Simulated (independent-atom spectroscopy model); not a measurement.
**X-ray reflectivity of BaTiO₃ / Si**

Model calculation of the specular X-ray reflectivity by Parratt recursion with Névot-Croce roughness and Henke factors; no beam divergence or background; θ is the grazing angle of incidence, not 2θ. Photon energy 10000 eV; layers from the top.

| layer | density (g/cm³) | thickness (nm) | roughness of its top (nm) |
| --- | --- | --- | --- |
| BaTiO₃ | 5.88 | 1.67 | 0.32 |
| Si | 2.33 | substrate | 0.56 |

(θ (°), log₁₀ R): (0.100, -0.03), (0.150, -0.05), (0.200, -0.74), (0.250, -1.25), (0.300, -1.55), (0.350, -1.77), (0.400, -1.95), (0.450, -2.10), (0.500, -2.24), (0.550, -2.36), (0.600, -2.48), (0.650, -2.59), (0.700, -2.70), (0.750, -2.81), (0.800, -2.91), (0.850, -3.02), (0.900, -3.12), (0.950, -3.22), (1.000, -3.32), (1.050, -3.43), (1.100, -3.53), (1.150, -3.64), (1.200, -3.74), (1.250, -3.85), (1.300, -3.96), (1.350, -4.07), (1.400, -4.18), (1.450, -4.29), (1.500, -4.40), (1.550, -4.51), (1.600, -4.62), (1.650, -4.73), (1.700, -4.83), (1.750, -4.93), (1.800, -5.03), (1.850, -5.12), (1.900, -5.21), (1.950, -5.30), (2.000, -5.37), (2.050, -5.45)

The reflectivity stays below one half from 0.2° on. Away from its ends the grid shows no minima deeper than 0.02 in log₁₀ R, and log₁₀ R is -5.4 at 2.05°.
